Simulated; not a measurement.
Data:

Starting cell, LaN (rock salt):

```
CELL_PARAMETERS angstrom
      0.00000     2.65522     2.65522
      2.65522     0.00000     2.65522
      2.65522     2.65522     0.00000
ATOMIC_POSITIONS crystal
  La 0.50000 0.50000 0.50000
  N  0.00000 0.00000 0.00000
```

A phonon eigenvector at Γ is frozen into this cell: atom i moves by Q times the vector below, so Q is the largest atomic displacement, in Å. The cell is held. It is one choice among 3 degenerate patterns.

```json
[
 {"atom": "La1", "x": "0.000", "y": "0.000", "z": "-0.101"},
 {"atom": "N2", "x": "0.000", "y": "0.000", "z": "1.000"}
]
```

The numbers are results of PBE (plane waves to 420 eV, PAW, scalar-relativistic), not measurements. k mesh 15×15×15 (Γ-centred), Fermi-Dirac smearing 0.05 eV. Energies are smeared free energies. With partly filled bands, energies and forces of such displacements shift with the k mesh and the smearing. At this level the bands of LaN touch or barely overlap. LaN is run without spin polarisation. LaN was relaxed with its symmetry unable to fall. The relaxation of LaN began in P3_121 and ended in this group. ΔE is measured from the undisplaced structure.

The scan covers Q from -0.275 to 0.275 Å in 13 points.

Is the energy the same for equal positive and negative displacements?

Even: the same for both signs.

Is this a single well or a double well?

A double well: the undisplaced structure is a maximum between two minima.

Which space group does the distorted structure have?

I4mm (No. 107), lowered from Fm-3m.

By a smooth curve, how deep is the well, measured from the undisplaced structure?

11.2 meV/cell, cell held fixed.

What is the energy change at Q = 0.275 Å?

14.9 meV/cell.

(For displaced atoms, the force is minus the slope of the energy, and its curvature is a force constant, which sets phonon frequencies.)
